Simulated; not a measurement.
Formation energies at 0 K from PBE (plane waves, PAW), against the elements in the same set-up, with no fitted corrections:

```tsv
phase	ΔH_f (eV/atom)
Hf3N4, Pnma (Pearson symbol oP28)	-1.572
Hf2N, anti-rutile	-1.187
Hf3N2, R-3m (Hf on 6c, Hf on 3a, N on 6c)	-1.400
```

### Question
Is HfN, rock salt stable against these phases and the elements? Estimate its formation energy too.

### Answer
Its ΔH_f is -1.650 eV/atom. The lowest competing mixture is 0.58 Hf3N4 + 0.42 Hf3N2 (fractions of atoms) at -1.501 eV/atom, so it lies 149 meV/atom below it and is stable within this set. The full set behind this holds at least three quarters of the ordered compounds of these elements in the selection from the Crystallography Open Database that was checked; others could change the result.

Standing as an ambient phase not checked: Hf3N4, Pnma (Pearson symbol oP28); Hf2N, anti-rutile; Hf3N2, R-3m (Hf on 6c, Hf on 3a, N on 6c). All cells were relaxed under the symmetry of their starts (and spin orders); stability against distortions was not tested throughout. Rows with no word on spin ran without spin polarisation. Scalar-relativistic: spin–orbit coupling is off unless named, which matters more the heavier the elements.

Potentials: the later of the program's two PAW sets.

Formation energies count from the lowest solids of the elements computed at the same level, not from gases.
